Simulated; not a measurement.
P started on a Cl site in rocksalt LiCl, 64 atoms, charge −2

Theory: DFT, PBEsol, PAW, plane waves.

Command:

```sh
dft run in.yaml --threads 2 --pin off --max-ram 20900MiB --runs-dir r --events-out ev --progress --plain --backend cuda --devices 0, --max-vram 18GiB
```

The input less its lattice and atoms:

```yaml
crystal:
  symmetry: { detect: false }
kpoints:
  mp_grid: { grid: [1, 1, 1], shift: [0.25, 0.25, 0.25] }
hamiltonian:
  xc: pbesol
total_charge: -2
scf:
  occupations: { method: fermi_dirac, width: 0.01 }
relax:
  f_tol: 0.03
  max_steps: 80
  escape_saddle: false
  adjacent_minimum: "off"
output:
  forces: true
  eigenvalues: true
  populations: true
  charged_corrections: { epsilon: 11 }
  write_density: true
  write_potential: true
  elf: true
  volumetric_format: npy
```

Start:

```
Cl P Li
1.0
    10.13271    0.00000    0.00000
     0.00000   10.13271    0.00000
     0.00000    0.00000   10.13271
Cl P Li
31 1 32
Cartesian
  2.5550 0.0007 10.1223
  2.5392 10.1140 5.1028
  2.5207 5.1217 10.1016
  7.5893 0.0094 0.0139
  7.5943 0.0105 5.0391
  7.6177 5.0825 10.1319
  7.5939 5.0485 5.0967
  0.0397 2.5462 0.0228
  0.0188 2.5462 5.0357
  10.1093 7.6015 10.1154
  0.0090 7.5976 5.0677
  5.0665 2.5212 10.1082
  5.0955 2.5656 5.1026
  5.0506 7.6128 10.1196
  5.0637 7.5868 5.0741
  0.0039 0.0058 2.4663
  10.1026 0.0156 7.6022
  0.0009 5.0669 2.5265
  0.0074 5.0534 7.6232
  5.0546 0.0066 2.5387
  5.0719 0.0207 7.6235
  5.0602 5.0507 2.5444
  5.0736 5.0951 7.5987
  2.5667 2.5212 2.5297
  2.5373 2.4972 7.6014
  2.5490 7.6034 2.5341
  2.5520 7.5710 7.5899
  7.5924 2.5259 2.5669
  7.6097 2.4995 7.5825
  7.6059 7.5714 2.5024
  7.5618 7.5717 7.5711
  2.5704 5.0438 5.0950
  0.0084 0.0199 0.0091
  0.0115 10.1069 5.0665
  0.0152 5.0422 10.1143
  0.0005 5.0502 5.0719
  5.0968 10.0941 0.0244
  5.0857 10.1072 5.0634
  5.0849 5.0354 10.1292
  5.0672 5.0692 5.0759
  2.5079 2.5368 0.0197
  2.5303 2.5378 5.0846
  2.5094 7.6156 10.1213
  2.5458 7.6092 5.0705
  7.5985 2.5478 10.1315
  7.6060 2.5405 5.0622
  7.5605 7.5784 10.1087
  7.5947 7.6006 5.1151
  2.5443 0.0023 2.5548
  2.5750 0.0335 7.6183
  2.4968 5.1136 2.5287
  2.5303 5.0798 7.6147
  7.6190 0.0161 2.5784
  7.5986 0.0013 7.6092
  7.6066 5.0113 2.5286
  7.6029 5.0805 7.5645
  0.0431 2.4983 2.5315
  10.1240 2.5404 7.6072
  0.0079 7.5895 2.5556
  0.0115 7.6044 7.5710
  5.0634 2.5072 2.5320
  5.0633 2.5341 7.5947
  5.0726 7.5783 2.5436
  5.0383 7.5964 7.6042
```

Steps:

| step | energy less the first (eV) | largest force component (eV/Å) |
| --- | --- | --- |
| start | 0.000 | 0.981 |
| 1 | -1.414 | 0.317 |
| 2 | -1.467 | 0.114 |
| 3 | -1.484 | 0.031 |
| 4 | -1.489 | 0.003 |

A structure on the way, about -1.47 eV from the start:

```xyz
64
Lattice="10.1327 0.0000 0.0000 0.0000 10.1327 0.0000 0.0000 0.0000 10.1327" Properties=species:S:1:pos:R:3 pbc="T T T"
Cl    2.5446    0.0001   10.1304
Cl    2.5342   10.1214    5.0732
Cl    2.5378    5.0803   10.1125
Cl    7.6024    0.0079    0.0060
Cl    7.6008    0.0064    5.0578
Cl    7.6074    5.0643    0.0025
Cl    7.6004    5.0678    5.0732
Cl   10.1181    2.5019    0.0074
Cl   10.0291    2.4216    5.0587
Cl   10.1034    7.6158   10.1321
Cl   10.0334    7.7068    5.0738
Cl    5.0923    2.4969   10.1266
Cl    5.1599    2.4475    5.0787
Cl    5.0928    7.6136   10.1301
Cl    5.1801    7.7107    5.0626
Cl   10.1117    0.0045    2.4962
Cl   10.1008    0.0025    7.6189
Cl   10.0238    5.0695    2.4239
Cl   10.0393    5.0619    7.7016
Cl    5.0880    0.0037    2.5132
Cl    5.0960    0.0084    7.6214
Cl    5.1585    5.0614    2.4353
Cl    5.1800    5.0712    7.7060
Cl    2.5423    2.4210    2.4213
Cl    2.5291    2.4216    7.6870
Cl    2.5440    7.6951    2.4307
Cl    2.5414    7.7009    7.7037
Cl    7.5966    2.5090    2.5147
Cl    7.6100    2.4939    7.6269
Cl    7.6116    7.6180    2.4996
Cl    7.6011    7.6124    7.6118
P     2.5486    5.0627    5.0826
Li    0.0202   10.1219    0.0081
Li    0.0100   10.1258    5.0813
Li    0.0117    5.0501   10.1244
Li    0.2374    5.0418    5.0649
Li    5.0773   10.1046    0.0075
Li    5.0757    0.0070    5.0607
Li    5.0782    5.0342    0.0037
Li    4.8443    5.0623    5.0745
Li    2.5162    2.5287   10.1265
Li    2.5169    2.7621    5.0800
Li    2.5222    7.6005   10.1313
Li    2.5531    7.3795    5.0761
Li    7.5904    2.5480   10.1302
Li    7.5906    2.5446    5.0656
Li    7.5931    7.5722    0.0006
Li    7.6041    7.6050    5.0940
Li    2.5464   10.1283    2.5397
Li    2.5632    0.0078    7.6081
Li    2.5070    5.0975    2.7748
Li    2.5373    5.0914    7.3897
Li    7.6100    0.0015    2.5701
Li    7.6061    0.0045    7.6002
Li    7.5909    5.0469    2.5278
Li    7.6074    5.0771    7.5759
Li    0.0579    2.5535    2.5715
Li    0.0294    2.5681    7.5629
Li    0.0366    7.5536    2.5832
Li    0.0546    7.5673    7.5621
Li    5.0209    2.5581    2.5676
Li    5.0272    2.5674    7.5637
Li    5.0469    7.5477    2.5759
Li    5.0252    7.5568    7.5667
```

End:

```
Cl P Li
1.0
    10.13271    0.00000    0.00000
     0.00000   10.13271    0.00000
     0.00000    0.00000   10.13271
Cl P Li
31 1 32
Cartesian
  2.5371 10.1302 0.0016
  2.5369 10.1294 5.0680
  2.5364 5.0640 10.1325
  7.6028 10.1307 0.0020
  7.6034 10.1312 5.0677
  7.6031 5.0635 0.0015
  7.6032 5.0640 5.0675
  10.1154 2.5100 0.0023
  10.0411 2.4353 5.0694
  10.1138 7.6190 0.0015
  10.0377 7.6956 5.0684
  5.0913 2.5084 0.0008
  5.1674 2.4331 5.0677
  5.0906 7.6175 0.0009
  5.1659 7.6928 5.0664
  10.1160 10.1309 2.5141
  10.1143 10.1305 7.6233
  10.0411 5.0654 2.4390
  10.0377 5.0644 7.6987
  5.0920 10.1302 2.5130
  5.0912 10.1297 7.6215
  5.1673 5.0630 2.4367
  5.1660 5.0621 7.6967
  2.5383 2.4353 2.4392
  2.5361 2.4327 7.6981
  2.5366 7.6945 2.4368
  2.5350 7.6940 7.6974
  7.6039 2.5100 2.5136
  7.6033 2.5092 7.6225
  7.6028 7.6186 2.5132
  7.6020 7.6183 7.6220
  2.5368 5.0655 5.0695
  0.0179 10.1304 0.0031
  0.0127 10.1321 5.0701
  0.0114 5.0635 0.0029
  0.2178 5.0665 5.0726
  5.0571 10.1280 0.0014
  5.0630 10.1284 5.0671
  5.0620 5.0615 10.1321
  4.8558 5.0583 5.0639
  2.5355 2.5378 0.0032
  2.5383 2.7467 5.0725
  2.5354 7.5892 0.0001
  2.5343 7.3848 5.0655
  7.6023 2.5452 0.0014
  7.6045 2.5390 5.0677
  7.6016 7.5819 0.0014
  7.6012 7.5903 5.0692
  2.5384 10.1321 2.5436
  2.5391 10.1297 7.5946
  2.5376 5.0707 2.7507
  2.5323 5.0646 7.3888
  7.6049 10.1309 2.5505
  7.6031 10.1306 7.5875
  7.6046 5.0631 2.5418
  7.6008 5.0646 7.5917
  0.0506 2.5760 2.5814
  0.0446 2.5731 7.5599
  0.0441 7.5555 2.5772
  0.0444 7.5568 7.5597
  5.0279 2.5714 2.5755
  5.0270 2.5718 7.5591
  5.0285 7.5536 2.5773
  5.0228 7.5495 7.5548
```

Self-consistency was reached.

Time: 13 s of wall time on one NVIDIA H100 with 2 processor threads, on a host shared with other runs; peak host memory 1.4 GiB.

(1) How much energy did the relaxation gain, and which atom moved most?

The one k point has no symmetry partners, which can distort the end along one axis.

## Answers

(1) 1.49 eV in 4 steps, from a start with small random displacements; atom 51 (Li) moved 0.23 Å, the median atom 0.05 Å (drift of the whole cell removed).
